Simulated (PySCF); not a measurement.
A molecule has these computed properties:

- highest occupied level (PBE/def2-TZVPD, PySCF; gas phase, geometry B3LYP-D3(BJ)/def2-SVP): -6.31 eV
- mean static polarisability (PBE/def2-TZVPD, PySCF; gas phase, geometry B3LYP-D3(BJ)/def2-SVP): 129 bohr³
- highest occupied level (r2SCAN/def2-TZVPD, PySCF; gas phase, geometry ωB97X-D3(BJ)/def2-SVP): -6.52 eV
- dipole moment (PBE/def2-TZVPD, PySCF; gas phase, geometry B3LYP-D3(BJ)/def2-SVP): 2.52 D
- orbital gap (r2SCAN/def2-TZVPD, PySCF; gas phase, geometry ωB97X-D3(BJ)/def2-SVP): 2.72 eV
- dipole moment (r2SCAN/def2-TZVPD, PySCF; gas phase, geometry ωB97X-D3(BJ)/def2-SVP): 2.17 D
- mean static polarisability (M06-2X/def2-TZVPD, PySCF; gas phase, geometry B3LYP-D3(BJ)/def2-SVP): 122 bohr³
- orbital gap (M06-2X/def2-TZVPD, PySCF; gas phase, geometry B3LYP-D3(BJ)/def2-SVP): 5.61 eV
- dipole moment (M06-2X/def2-TZVPD, PySCF; gas phase, geometry B3LYP-D3(BJ)/def2-SVP): 3.06 D

Q: To which candidate do these values belong?
A. CHI2 (SMILES I[CH]I, multiplicity 2)
B. CuI (SMILES [Cu][I])
C. C2H3I (SMILES C=CI)
D. I2Sn (SMILES [I][Sn][I])

A: D, I2Sn (SMILES [I][Sn][I]). The others differ: C2H3I (SMILES C=CI) has mean static polarisability 63.8 bohr³ (PBE/def2-TZVPD, PySCF; gas phase, geometry B3LYP-D3(BJ)/def2-TZVP) and dipole moment 1.25 D (PBE/def2-TZVPD, PySCF; gas phase, geometry B3LYP-D3(BJ)/def2-TZVP); CuI (SMILES [Cu][I]) has dipole moment 4.28 D (r2SCAN/def2-TZVPD, PySCF; gas phase, geometry PBE0-D3(BJ)/def2-TZVP) and mean static polarisability 66.5 bohr³ (PBE/def2-TZVPD, PySCF; gas phase, geometry PBE0-D3(BJ)/def2-TZVP); CHI2 (SMILES I[CH]I, multiplicity 2) has dipole moment 0.38 D (PBE/def2-TZVPD, PySCF; gas phase, geometry r2SCAN-D4/def2-SVP) and dipole moment 0.49 D (M06-2X/def2-TZVPD, PySCF; gas phase, geometry r2SCAN-D4/def2-SVP).
